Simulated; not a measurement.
Sc2H2NO2:
```yaml
crystal:
  lattice:
    - [3.22113, 0.00000, 0.00000]
    - [-1.61057, 2.78958, 0.00000]
    - [0.00000, 0.00000, 40.00000]
  atoms:
    - { symbol: H, position: [0.33333, 0.66667, 0.41424] }
    - { symbol: O, position: [0.33333, 0.66667, 0.43850] }
    - { symbol: Sc, position: [0.66667, 0.33333, 0.46925] }
    - { symbol: N, position: [0.00000, 0.00000, 0.50000] }
    - { symbol: Sc, position: [0.33333, 0.66667, 0.53075] }
    - { symbol: O, position: [0.66667, 0.33333, 0.56150] }
    - { symbol: H, position: [0.66667, 0.33333, 0.58576] }
```
Free-standing layer in the xy plane with vacuum along z and no interaction between images.

Relaxed with PBE.

Task: All from PBE (plane waves, PAW), unless another level is named. Give the highest zone-centre frequency.

Result: 3638 cm⁻¹.

Task: Give the dynamical stability at Γ.

Result: no clearly imaginary mode.

Space group P-3m1 (M2XT2 MXene (fcc sites)-type). The layer was typed in or built on a layer type; whether it exists free-standing was not checked. Symmetry was held in the PBE relaxation. The workflow began spin-polarised and lost its moments. As this level gives no gap, phonon frequencies hold no LO–TO term and depend on the k-mesh and smearing (Fermi–Dirac, 0.1 eV here).

Potentials: the later of the program's two PAW sets.
